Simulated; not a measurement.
Input file for the program:

Input:
```yaml
crystal:
  lattice:
    - [2.8598440996, 0.0, 0.0]
    - [-1.4299220498, 2.4766976412, 0.0]
    - [0.0, 0.0, 9.054998118]
  atoms:
    - { symbol: Ti, position: [0.6666666667, 0.3333333333, 0.0] }
    - { symbol: Ti, position: [0.3333333333, 0.6666666667, 0.7515035779] }
    - { symbol: Ti, position: [0.3333333333, 0.6666666667, 0.2484964221] }
    - { symbol: Al, position: [0.6666666667, 0.3333333333, 0.5] }
kpoints:
  mp_grid: { grid: [16, 16, 5] }
basis: { xc_grid: 2 }
hamiltonian:
  xc: lda
  pseudopotentials: { kind: paw }
scf:
  occupations: { method: gaussian, width: 0.1 }
relax:
  f_tol: 0.002
  max_steps: 60
  cell: { stress_tol: 0.015 }
output: { eigenvalues: true }
```

Output (shortened):

```
Pseudopotential: Ti, paw, valence charge 12
Pseudopotential: Al, paw, valence charge 3
Functional definition: SPW92
Crystal: 4 atoms, lattice volume = 64.136 Å³
Basis set: ecut = 420 eV, 1255 PW (Γ), exchange–correlation on 40×40×128 points (8 copies of the dense FFT grid, shifted against one another)
Bands: 24, of which v1, the nominal top of the filled ones, is band 20 counted from 1 (19 counted from 0)
Symmetry: 12 space group operations
Space group: P-6m2 (ITA 187), of the structure as read, at distance tolerance 4.0e-5 Å
k-points: 90 of 1280 (time reversal used)
SCF iter   1: F=—  HF=-7864.303348 eV  |F-HF|=—  |Δ(HF+E_count)|=         —  Δρ=7.43e-3  dr2=2.91e-2  ethr=1.77e-3  ⟨swp⟩=5.1  Hψ=9049  notcnv=0
preconditioner: auto → none
SCF iter   2: F=—  HF=-7864.297488 eV  |F-HF|=—  |Δ(HF+E_count)|=   5.86e-3  Δρ=3.68e-3  dr2=1.01e-2  ethr=7.47e-5  ⟨swp⟩=1.0  Hψ=2880  notcnv=0
SCF iter   3: F=—  HF=-7864.296165 eV  |F-HF|=—  |Δ(HF+E_count)|=   1.32e-3  Δρ=1.09e-3  dr2=6.32e-3  ethr=2.58e-5  ⟨swp⟩=2.0  Hψ=2822  notcnv=0  defer=3
SCF iter   4: F=—  HF=-7864.295692 eV  |F-HF|=—  |Δ(HF+E_count)|=   4.74e-4  Δρ=5.60e-4  dr2=2.25e-3  ethr=1.62e-5  ⟨swp⟩=2.0  Hψ=2776  notcnv=0
SCF iter   5: F=—  HF=-7864.295525 eV  |F-HF|=—  |Δ(HF+E_count)|=   1.66e-4  Δρ=2.10e-4  dr2=8.89e-5  ethr=5.77e-6  ⟨swp⟩=1.2  Hψ=2217  notcnv=0
SCF iter   6: F=—  HF=-7864.295522 eV  |F-HF|=—  |Δ(HF+E_count)|=   2.91e-6  Δρ=4.74e-5  dr2=2.18e-6  ethr=2.28e-7  ⟨swp⟩=1.9  Hψ=2583  notcnv=0
SCF iter   7: F=—  HF=-7864.295523 eV  |F-HF|=—  |Δ(HF+E_count)|=   2.13e-7  Δρ=9.91e-6  dr2=1.48e-7  ethr=5.59e-9  ⟨swp⟩=1.9  Hψ=2472  notcnv=0  defer=2
SCF iter   8: F=-7864.295523 eV  HF=-7864.295523 eV  |F-HF|=5.70e-10  |Δ(HF+E_count)|=   2.52e-8  Δρ=1.06e-6  dr2=1.06e-9  ethr=2.56e-10  ⟨swp⟩=4.5  Hψ=6592  notcnv=0
SCF 1 converged in 8 iterations: F = -7864.295523 eV  dr2 = 1.06e-9
relax step   1: F+E_penalty+E_count = -7864.29552254 eV  Δ(F+E_penalty+E_count) = +0.000e0 eV  max|allowed force component| = 1.541e-2 eV/Å  Δτ_max = 0.0000 Å  P = +0.000 GPa  Ω = 64.136 Å³  (8 SCF iters, dr2 threshold 1.00e-7 eV, accepted)
Crystal: 4 atoms, lattice volume = 64.152 Å³
iter 1 solved again at ethr=6.77e-6 eV; its pass at ethr=3.10e-3 eV (dr2=2.64e-3 eV) is discarded
SCF iter   1: F=—  HF=-7864.295721 eV  |F-HF|=—  |Δ(HF+E_count)|=         —  Δρ=7.51e-4  dr2=2.64e-3  ethr=6.77e-6  ⟨swp⟩=1.1  Hψ=10805  notcnv=0
preconditioner: auto → none
SCF iter   2: F=—  HF=-7864.295735 eV  |F-HF|=—  |Δ(HF+E_count)|=   1.41e-5  Δρ=4.11e-4  dr2=1.59e-3  ethr=6.77e-6  ⟨swp⟩=1.9  Hψ=2649  notcnv=0
SCF iter   3: F=—  HF=-7864.295605 eV  |F-HF|=—  |Δ(HF+E_count)|=   1.31e-4  Δρ=1.74e-4  dr2=3.94e-5  ethr=4.08e-6  ⟨swp⟩=1.4  Hψ=2232  notcnv=0
SCF iter   4: F=—  HF=-7864.295604 eV  |F-HF|=—  |Δ(HF+E_count)|=   8.78e-7  Δρ=2.68e-5  dr2=1.13e-6  ethr=1.01e-7  ⟨swp⟩=2.2  Hψ=2916  notcnv=0
iter 5 did not close the SCF: its close was put off for the readings that it lacked (scf_convergence_deferred on its scf_iter line)
SCF iter   5: F=-7864.295604 eV  HF=-7864.295604 eV  |F-HF|=4.33e-9  |Δ(HF+E_count)|=   3.25e-8  Δρ=9.71e-6  dr2=2.71e-8  ethr=2.90e-9  ⟨swp⟩=1.8  Hψ=2412  notcnv=0
SCF iter   6: F=-7864.295604 eV  HF=-7864.295604 eV  |F-HF|=4.30e-9  |Δ(HF+E_count)|=   1.61e-9  Δρ=2.41e-6  dr2=5.80e-9  ethr=6.95e-11  ⟨swp⟩=2.1  Hψ=6697  notcnv=0
SCF 2 converged in 6 iterations: F = -7864.295604 eV  dr2 = 5.80e-9
relax step   2: F+E_penalty+E_count = -7864.29560385 eV  Δ(F+E_penalty+E_count) = -8.131e-5 eV  max|allowed force component| = 5.511e-3 eV/Å  Δτ_max = 0.0028 Å  P =  0.000 GPa  Ω = 64.152 Å³  energy of the carried Pulay correction = -4.500e-6 eV  (6 SCF …
Crystal: 4 atoms, lattice volume = 64.152 Å³
iter 1 solved again at ethr=4.75e-7 eV; its pass at ethr=3.10e-3 eV (dr2=1.85e-4 eV) is discarded
SCF iter   1: F=—  HF=-7864.295615 eV  |F-HF|=—  |Δ(HF+E_count)|=         —  Δρ=1.94e-4  dr2=1.85e-4  ethr=4.75e-7  ⟨swp⟩=1.0  Hψ=10802  notcnv=0
preconditioner: auto → none
SCF iter   2: F=—  HF=-7864.295617 eV  |F-HF|=—  |Δ(HF+E_count)|=   1.54e-6  Δρ=1.11e-4  dr2=1.15e-4  ethr=4.75e-7  ⟨swp⟩=2.0  Hψ=2659  notcnv=0
SCF iter   3: F=—  HF=-7864.295607 eV  |F-HF|=—  |Δ(HF+E_count)|=   9.22e-6  Δρ=5.02e-5  dr2=6.57e-6  ethr=2.95e-7  ⟨swp⟩=1.8  Hψ=2498  notcnv=0
SCF iter   4: F=—  HF=-7864.295605 eV  |F-HF|=—  |Δ(HF+E_count)|=   2.33e-6  Δρ=1.07e-5  dr2=1.94e-7  ethr=1.68e-8  ⟨swp⟩=1.1  Hψ=2171  notcnv=0
SCF iter   5: F=—  HF=-7864.295607 eV  |F-HF|=—  |Δ(HF+E_count)|=   2.26e-6  Δρ=2.79e-6  dr2=2.04e-9  ethr=4.97e-10  ⟨swp⟩=1.3  Hψ=2200  notcnv=0
SCF iter   6: F=-7864.295607 eV  HF=-7864.295607 eV  |F-HF|=7.55e-11  |Δ(HF+E_count)|=  1.36e-10  Δρ=5.10e-7  dr2=1.42e-10  ethr=4.87e-12  ⟨swp⟩=3.8  Hψ=6416  notcnv=0
SCF 3 converged in 6 iterations: F = -7864.295607 eV  dr2 = 1.42e-10
relax step   3: F+E_penalty+E_count = -7864.29560728 eV  Δ(F+E_penalty+E_count) = -3.429e-6 eV  max|allowed force component| = 1.164e-3 eV/Å  Δτ_max = 0.0008 Å  P = -0.003 GPa  Ω = 64.152 Å³  energy of the carried Pulay correction = -4.389e-6 eV  (6 SCF …
Crystal: 4 atoms, lattice volume = 64.152 Å³
iter 1 solved again at ethr=1.35e-8 eV; its pass at ethr=3.10e-3 eV (dr2=5.26e-6 eV) is discarded
SCF iter   1: F=—  HF=-7864.295608 eV  |F-HF|=—  |Δ(HF+E_count)|=         —  Δρ=1.57e-6  dr2=4.19e-10  ethr=1.35e-8  ⟨swp⟩=3.3  Hψ=14629  notcnv=0
preconditioner: auto → none
SCF iter   2: F=—  HF=-7864.295608 eV  |F-HF|=—  |Δ(HF+E_count)|=   2.34e-7  Δρ=8.53e-7  dr2=8.68e-10  ethr=1.07e-12  ⟨swp⟩=2.8  Hψ=4139  notcnv=0
SCF iter   3: F=—  HF=-7864.295608 eV  |F-HF|=—  |Δ(HF+E_count)|=  5.46e-12  Δρ=5.42e-7  dr2=2.02e-10  ethr=1.07e-12  ⟨swp⟩=2.0  Hψ=2775  notcnv=0
SCF iter   4: F=—  HF=-7864.295608 eV  |F-HF|=—  |Δ(HF+E_count)|=  1.55e-11  Δρ=2.33e-7  dr2=3.88e-11  ethr=1.00e-12  ⟨swp⟩=1.0  Hψ=2160  notcnv=0
SCF iter   5: F=—  HF=-7864.295608 eV  |F-HF|=—  |Δ(HF+E_count)|=  1.82e-12  Δρ=6.79e-8  dr2=4.14e-12  ethr=1.00e-12  ⟨swp⟩=1.0  Hψ=2160  notcnv=0
iter 6 did not close the SCF: its close was put off for the readings that it lacked (scf_convergence_deferred on its scf_iter line)
SCF iter   6: F=-7864.295608 eV  HF=-7864.295608 eV  |F-HF|=1.82e-12  |Δ(HF+E_count)|=  9.09e-13  Δρ=1.33e-8  dr2=2.82e-13  ethr=1.00e-12  ⟨swp⟩=1.0  Hψ=2160  notcnv=0
iter 7 did not close the SCF: its close was put off for the readings that it lacked (scf_convergence_deferred on its scf_iter line)
SCF iter   7: F=-7864.295608 eV  HF=-7864.295608 eV  |F-HF|=9.09e-13  |Δ(HF+E_count)|=  1.82e-12  Δρ=2.37e-9  dr2=7.23e-15  ethr=1.00e-12  ⟨swp⟩=1.0  Hψ=2160  notcnv=0
iter 8 did not close the SCF: its close was put off for the readings that it lacked (scf_convergence_deferred on its scf_iter line)
SCF iter   8: F=-7864.295608 eV  HF=-7864.295608 eV  |F-HF|=9.09e-13  |Δ(HF+E_count)|=  9.09e-13  Δρ=1.24e-9  dr2=6.86e-16  ethr=1.00e-12  ⟨swp⟩=1.0  Hψ=2160  notcnv=0
iter 9 did not close the SCF: its close was put off for the readings that it lacked (scf_convergence_deferred on its scf_iter line)
SCF iter   9: F=-7864.295608 eV  HF=-7864.295608 eV  |F-HF|=9.09e-13  |Δ(HF+E_count)|=  1.82e-12  Δρ=3.14e-10  dr2=1.63e-16  ethr=1.00e-12  ⟨swp⟩=1.0  Hψ=2160  notcnv=0
SCF iter  10: F=-7864.295608 eV  HF=-7864.295608 eV  |F-HF|=1.82e-12  |Δ(HF+E_count)|=  9.09e-13  Δρ=4.24e-11  dr2=1.28e-18  ethr=1.00e-12  ⟨swp⟩=1.0  Hψ=4680  notcnv=0
SCF 4 converged in 10 iterations: F = -7864.295608 eV  dr2 = 1.28e-18
relax step   4: F+E_penalty+E_count = -7864.29560810 eV  Δ(F+E_penalty+E_count) = -8.222e-7 eV  max|allowed force component| = 1.162e-3 eV/Å  Δτ_max = 0.0000 Å  P = -0.003 GPa  Ω = 64.152 Å³  stress off target by 5.89e-3 GPa  SCF on the basis re-selected at …
basis re-selected at this cell: Δ(F+E_penalty+E_count) = -8.222e-7 eV, ΔP = +0.000 GPa vs the last step
the relaxation is at rest under the 12 symmetry operations that the run kept from its start: a minimum is not shown …
SCF converged after 10 iterations
Stability not checked: this state was not tested for a lower state beside it, because too few of the mixer's solves of this state at the end of the SCF gave a …
Free energy (F): -7864.295608 eV
Harris-Foulkes:  -7864.295608 eV  (|F-HF|=1.82e-12)
Internal energy: -7864.277404 eV  (E = F + TS)
E sigma→0 (E₀):  -7864.286506 eV
Entropy (-TS):   -0.018204 eV (-4.551 meV/atom)
Fermi energy:    12.463230 eV
--- Per-component energies (eV) ---
  E_band       = -464.137039
  E_kinetic    = 845.000542
  E_local      = -3478.794841  (includes V_loc(G=0)·N_el)
  E_nonlocal   = 47.482458
  E_hartree    = 1519.288690
  E_xc         = -331.075785
  E_vxc        = -396.484440  (∫ρ·V_xc dr)
  E_paw        = -3440.933009  (= ΣΔE_a)
  E_vpaw       = -519.918436  (= ΣTr[D̂ρ^β])
  E_aug_tail   = 0.000300  (compensation charges beyond the density's cutoff)
  E_ewald      = -3026.279325
  E_core_change = 1.033568  (= ΣΔE_core)
  E_smearing   = -0.018204  (= −TS)
  E_closure    =  0.000000  (closes the sum)
  Σ components = -7864.295608   (vs F -7864.295608, Δ=0.00e0)
  [band-id]    e_kinetic+e_local+e_nonlocal+2·e_hartree+e_vxc+e_vpaw+e_augmentation_tail = -464.137039   (vs E_band -464.137039, Δ=-6.14e-8)
--- Forces (eV/Å), atoms counted from 1 ---
  atom   1  Ti     0.00000000     0.00000000     0.00000000
  atom   2  Ti     0.00000000     0.00000000     0.00116215
  atom   3  Ti     0.00000000     0.00000000    -0.00116215
  atom   4  Al     0.00000000     0.00000000     0.00000000
  max |Σ_I F_I| component: 6.48e-17 eV/Å
--- Stress (GPa, compression-positive) ---
       -0.005894       0.000000       0.000000
        0.000000      -0.005894       0.000000
        0.000000       0.000000       0.003261
  P = ⅓ Tr σ = -0.0028 GPa (-0.028 kbar)
--- Band table (eV; the first three rows and the last of 90) ---
  k-point 0: bands = ["-43.5214", "-43.4584", "-43.3709", "-20.4375", "-20.1176", "-19.7455", "-19.7095", "-19.7095", "-19.6655", "-19.6655", "-19.6096", "-19.6096", "3.7999", "7.4099", "7.6261", "9.8815", "11.6825", "13.1199", "13.2539", "13.3121", …
  k-point 1: bands = ["-43.5214", "-43.4584", "-43.3709", "-20.4381", "-20.1164", "-19.7461", "-19.7095", "-19.7095", "-19.6655", "-19.6655", "-19.6096", "-19.6096", "3.8143", "6.9847", "8.1868", "9.7902", "11.5783", "13.0841", "13.2672", "13.3132", …
  k-point 2: bands = ["-43.5213", "-43.4584", "-43.3708", "-20.4390", "-20.1146", "-19.7470", "-19.7095", "-19.7095", "-19.6655", "-19.6655", "-19.6096", "-19.6096", "3.8386", "6.6941", "8.8519", "9.4858", "11.4102", "13.0374", "13.2840", "13.3149", …
  k-point 89: bands = ["-43.3439", "-43.3425", "-43.3167", "-20.2646", "-20.2553", "-20.1933", "-20.0891", "-20.0779", "-20.0055", "-19.9585", "-19.8275", "-19.8096", "9.8632", "10.6870", "10.7910", "11.1088", "11.1985", "11.2971", "11.6246", "11.7868", …
--- Relaxed structure (3 steps of the walk, 3 accepted, 1 SCFs on fresh bases) ---
  F+E_penalty+E_count = -7864.29560810 eV   max|allowed force component| = 1.162e-3 eV/Å   (the final SCF, on the basis selected at the relaxed cell)
  cell:  # Å, volume = 64.1515 Å³
    - [2.8617624971087, 0.0, 0.0]
    - [-1.43088124855435, 2.4783590220937253, 0.0]
    - [0.0, 0.0, 9.04501320147014]
  atoms:
    - { symbol: Ti, position: [0.6666666666666666, 0.3333333333333332, 0.0] }
    - { symbol: Ti, position: [0.33333333333333326, 0.6666666666666665, 0.7517332622796838] }
    - { symbol: Ti, position: [0.33333333333333326, 0.6666666666666665, 0.2482667377203162] }
    - { symbol: Al, position: [0.6666666666666666, 0.3333333333333332, 0.5] }
```

Cost: very roughly 40 core-seconds on shared cores.

The first step of the workflow began from a Materials Project structure, measured or hypothetical; the Crystallography Open Database copy checked does not list it. With Ti and Al taken as one species the cell has the higher symmetry P6_3/mmc, so it may be an ordered model of a mixed-site phase. It is not the phase usual at ambient conditions (space group No. 194). Symmetry was held in the LDA relaxation; its stability against distortions is not shown here. The run is not spin-polarised.

Potentials: the later of the program's two PAW sets.

The program is a plane-wave DFT code.
